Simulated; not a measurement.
A starting guess for YN:

```yaml
crystal:
  lattice:
    - [1.68455, 0.97258, 2.88310]
    - [-1.68455, 0.97258, 2.88310]
    - [0.00000, -1.94515, 2.88310]
  atoms:
    - { symbol: Y, position: [0.76240, 0.76240, 0.76240] }
    - { symbol: N, position: [0.23760, 0.23760, 0.23760] }
```

Q: What pressure and largest force component does the unnamed program at the PBEsol level (PAW) find here?

A: 3.8 GPa and 0.65 eV/Å.

Q: Cell and atoms are relaxed under the start's symmetry. What changes?

A: The volume grows by 1.0 % and the energy changes by -47 meV/atom; space group Fm-3m (from R3m). Structure at the end of this first relaxation, on a coarse k-mesh:
```yaml
crystal:
  lattice:
    - [1.71709, 0.99136, 2.80394]
    - [-1.71709, 0.99136, 2.80394]
    - [0.00000, -1.98272, 2.80394]
  atoms:
    - { symbol: Y, position: [0.75001, 0.75001, 0.75001] }
    - { symbol: N, position: [0.24999, 0.24999, 0.24999] }
```

The cell was relaxed with PBEsol under the symmetry of its start. The run is not spin-polarised.

Potentials: the later of the program's two PAW sets.
